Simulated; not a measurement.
Cs2SnI6 (K2PtCl6 type, space group Fm-3m)

```
CELL_PARAMETERS angstrom
      0.00000     6.01654     6.01654
      6.01654     0.00000     6.01654
      6.01654     6.01654     0.00000
ATOMIC_POSITIONS crystal
  Cs 0.25000 0.25000 0.25000
  Cs 0.75000 0.75000 0.75000
  Sn 0.00000 0.00000 0.00000
  I  0.75807 0.24193 0.24193
  I  0.24193 0.75807 0.75807
  I  0.24193 0.75807 0.24193
  I  0.75807 0.24193 0.75807
  I  0.24193 0.24193 0.75807
  I  0.75807 0.75807 0.24193
```

The atoms are displaced by Q × the pattern below (from a DFPT mode at Γ, largest move 1; Q in Å), at fixed cell. It is one choice among 3 degenerate patterns.

```tsv
atom	x	y	z
I4	0.000	0.000	1.000
I5	0.000	0.000	1.000
I6	0.000	0.000	-1.000
I7	0.000	0.000	-1.000
```

Atoms not listed stay in place.

These are PBE (plane waves to 420 eV, PAW, scalar-relativistic) values and carry that method's errors. k mesh 5×5×5 (Γ-centred), Fermi-Dirac smearing 0.05 eV. Cs2SnI6 was relaxed with its symmetry unable to fall. Spin-orbit coupling is left out, though I is heavy. The relaxed volume of Cs2SnI6 is well above the measured one; the method has no dispersion term.

At one point of the scan the forces (eV/Å) are:

| atom | Fx | Fy | Fz |
|---|---|---|---|
| Cs1 | 0.000 | 0.000 | 0.000 |
| Cs2 | 0.000 | 0.000 | 0.000 |
| Sn3 | 0.000 | 0.000 | 0.000 |
| I4 | -0.008 | 0.000 | -0.164 |
| I5 | 0.008 | 0.000 | -0.164 |
| I6 | 0.000 | -0.008 | 0.164 |
| I7 | 0.000 | 0.008 | 0.164 |
| I8 | 0.000 | 0.000 | 0.032 |
| I9 | 0.000 | 0.000 | -0.032 |

Q: Which point is it?
A) Q = 0.280 Å
B) Q = 0.047 Å
C) Q = 0.187 Å

A: C, Q = 0.187 Å

(A displaced cell: forces are minus the slopes of the energy, force constants its curvatures, and phonons follow from these.)
